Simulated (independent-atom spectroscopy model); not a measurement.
## K₂LiCeCl₆: electron-excited X-ray lines

Material: K₂LiCeCl₆, density 2.443 g/cm³ (from a DFT-relaxed cell). Calculated thin-foil intensities (RBEB ionisation, xraylib yields and rates) for an ideal detector. Only a fixed set of main lines is modelled (Kα, Kβ; from Sc Lℓ, Lη, Lα, Lβ1-4,6,15, Lγ1-3; from Gd Mα and Mβ, which are rough), and Siegbahn partners within 80 eV are merged at their weighted mean. Lines under 0.5 % are left out.

Conditions: 100 keV beam, spectrum up to 10 keV.

```csv
energy (keV),assignment,relative intensity
2.622,"Cl Kα1,2",100.0
2.816,"Cl Kβ1,3",8.1
3.313,"K Kα1,2",34.0
3.590,"K Kβ1,3",3.9
4.289,Ce Lℓ,0.61
4.838,"Ce Lα1,2",15.5
5.263,Ce Lβ1,6.8
5.276,Ce Lβ4,1.0
5.363,Ce Lβ3,1.6
5.613,"Ce Lβ2,15",2.5
6.054,Ce Lγ1,1.1
6.335,"Ce Lγ2,3",0.61
```

Problem. How do the shares of the listed intensity compare with the atomic fractions?

Solution. Cl: 61.5 % of the intensity, 60.0 % of the atoms; K: 21.6 % of the intensity, 20.0 % of the atoms; Ce: 16.9 % of the intensity, 10.0 % of the atoms. Ionisation cross sections and fluorescence yields differ from line to line. No peak is listed for Li (not excited, outside the range or under the cut).
